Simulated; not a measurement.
CeO (rock salt, space group No. 225) under volume change, r²SCAN in a plane-wave PAW code, scaled uniformly.

```
V (Å³/atom)  E − E(relaxed) (meV/atom)  P (GPa)
-----------  -------------------------  -------
13.944                            72.2    18.31
14.403                             [?]      [?]
14.863                             7.1     5.11
15.323                             0.0     0.00
15.783                             6.4    -4.32
16.242                            24.2    -7.98
16.702                             [?]      [?]
```

**Question.** Some entries are withheld; supply them.

**Answer.** 
- 14.403, E − E(relaxed) (meV/atom): 30.2
- 14.403, P (GPa): 11.16
- 16.702, E − E(relaxed) (meV/atom): 51.6
- 16.702, P (GPa): -11.06

**Question.** What does a third-order Birch–Murnaghan fit give for V₀, B₀ and B′?

**Answer.** V₀ = 15.32 Å³/atom, B₀ = 156 GPa, B′ = 4.6.

Space group Fm-3m (rock salt). The workflow started from a Materials Project entry (that database holds measured and hypothetical structures alike); the Crystallography Open Database copy checked does not list it. Its standing as an ambient phase is unchecked. Symmetry was held in the r²SCAN relaxation; of distortions, only those at the zone centre were tested. No spin polarisation was allowed. The 4f shell is in the valence. No Hubbard U is applied. Scalar-relativistic: spin–orbit coupling is off unless named, which matters more the heavier the elements.

Potentials: the later of the program's two PAW sets.
